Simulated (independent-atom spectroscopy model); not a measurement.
**CdH₂O₂: photoelectron survey**

Material: CdH₂O₂, density 4.936 g/cm³ (from a cell in the Crystallography Open Database). Simulated survey. Each area is atoms × Dirac-Hartree-Slater cross section × dipole angular factor (unpolarised light) × TPP-2M mean free path, with flat transmission and tabulated elemental binding energies, so there are no chemical shifts. The TPP-2M gap parameter is set to 0, which shortens the paths if the solid is an insulator. Listed are full shells bound by more than 14 eV, with kinetic energy above 150 eV and area above 1 % of the strongest (a doublet is listed only if both partners pass the cuts on binding and kinetic energy, and then whole if its stronger partner passes 1 %); Auger lines and the 2s levels of N, O and F are left out, and shallow levels are bands in real solids.

Conditions: photon energy 1486.7 eV, 45° between source and analyser.

```csv
binding energy (eV),assignment,relative intensity
63.9,Cd 4p,21.9
109.8,Cd 4s,6.3
405.2,Cd 3d5/2,100.0
411.9,Cd 3d3/2,68.6
532.0,O 1s,39.9
618.4,Cd 3p3/2,58.6
652.6,Cd 3p1/2,28.3
772.0,Cd 3s,17.4
```

**Question.** How do the shares of the listed intensity compare with the atomic fractions?

**Answer.** Cd: 88.3 % of the intensity, 20.0 % of the atoms; O: 11.7 % of the intensity, 40.0 % of the atoms. Subshell cross sections and mean free paths differ from peak to peak. No peak is listed for H (not excited, outside the range or under the cut).
